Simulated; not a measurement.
PbO₂:
```cif
data_O4Pb2
_chemical_formula_sum 'Pb2 O4'
_space_group_name_H-M_alt 'P42/mnm'
_space_group_IT_number 136
_space_group_name_Hall '-P 4n 2n'
_cell_length_a 4.97584
_cell_length_b 4.97584
_cell_length_c 3.35932
_cell_angle_alpha 90.000
_cell_angle_beta 90.000
_cell_angle_gamma 90.000
loop_
_atom_site_label
_atom_site_type_symbol
_atom_site_symmetry_multiplicity
_atom_site_Wyckoff_symbol
_atom_site_fract_x
_atom_site_fract_y
_atom_site_fract_z
_atom_site_occupancy
Pb1 Pb 2 a 0.00000 0.00000 0.00000 1
O1 O 4 f 0.30762 0.30762 0.00000 1
```

Relaxed at zero pressure with HSE06 in a plane-wave PAW code.

**Question.** The volume is raised by 3 % and shape and atoms relax at that volume. What pressure results, and how do the axes share the change?

**Answer.** -3.8 GPa; a 1.5 %, b 1.5 %, c 0.1 %; the energy rises by 5 meV/atom.

**Question.** The gap sampled on the k-mesh is 0.28 eV before. And after?

**Answer.** 0.28 eV.

**Question.** Give the new structure.

**Answer.** 
Space group P4₂/mnm (No. 136); a = b = 5.0482 Å, c = 3.3617 Å, α = β = γ = 90.00°

```json
[
 {"atom": "Pb", "site": "2a", "symmetry": "m.mm", "x": "0.0000", "y": "0.0000", "z": "0.0000"},
 {"atom": "O", "site": "4f", "symmetry": "m.2m", "x": "0.3087", "y": "0.3087", "z": "0.0000"}
]
```

The phase is kept; no other phase was compared at this pressure.

Space group P4_2/mnm (rutile). The HSE06 relaxation kept the symmetry of its start. Scalar-relativistic: spin–orbit coupling is off unless named, which matters more the heavier the elements.

Potentials: the later of the program's two PAW sets.
